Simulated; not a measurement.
Starting cell, AlIr (CsCl type):

```
CELL_PARAMETERS angstrom
      5.93810     0.00000     0.00000
      2.96905     2.96905     0.00000
      0.00000     0.00000     2.96905
ATOMIC_POSITIONS crystal
  Al 0.00000 0.00000 0.00000
  Al 0.50000 0.00000 0.00000
  Ir 0.00000 0.50000 0.50000
  Ir 0.50000 0.50000 0.50000
```

The atoms are displaced by Q × the pattern below (from a DFPT mode at M = (0.5, 0.5, 0.0), largest move 1; Q in Å), at fixed cell. It is one choice among 2 degenerate patterns. (q is in reciprocal vectors of the primitive cell; the cell shown is doubled to hold the pattern.)

```json
[
 {"atom": "Al1", "x": "0.000", "y": "1.000", "z": "0.000"},
 {"atom": "Al2", "x": "0.000", "y": "-1.000", "z": "0.000"},
 {"atom": "Ir3", "x": "-0.134", "y": "0.000", "z": "0.000"},
 {"atom": "Ir4", "x": "0.134", "y": "0.000", "z": "0.000"}
]
```

Method: LDA (plane waves to 420 eV, PAW, scalar-relativistic). k mesh 16×16×16 (Γ-centred), Fermi-Dirac smearing 0.05 eV. Energies are smeared free energies. Stress and pressure are positive under compression. With partly filled bands, energies and forces of such displacements shift with the k mesh and the smearing. AlIr is run without spin polarisation. AlIr was relaxed with its symmetry unable to fall. Spin-orbit coupling is left out, though Ir is heavy. This structure of AlIr comes from the Materials Project and wasn't matched to a measured cell, so whether it has been observed is unchecked. The zero of ΔE is the undisplaced structure.

Predict the ΔE (meV/cell) and P (GPa) at Q (Å) = -0.083, -0.067, -0.050, 0.017, 0.033, 0.067.


```json
[
 {"Q (Å)": "-0.083", "ΔE (meV/cell)": "95", "P (GPa)": "1.1"},
 {"Q (Å)": "-0.067", "ΔE (meV/cell)": "61", "P (GPa)": "0.7"},
 {"Q (Å)": "-0.050", "ΔE (meV/cell)": "34", "P (GPa)": "0.4"},
 {"Q (Å)": "0.017", "ΔE (meV/cell)": "4", "P (GPa)": "0.1"},
 {"Q (Å)": "0.033", "ΔE (meV/cell)": "15", "P (GPa)": "0.2"},
 {"Q (Å)": "0.067", "ΔE (meV/cell)": "61", "P (GPa)": "0.7"}
]
```

(A displaced cell: forces are minus the slopes of the energy, force constants its curvatures, and phonons follow from these.)
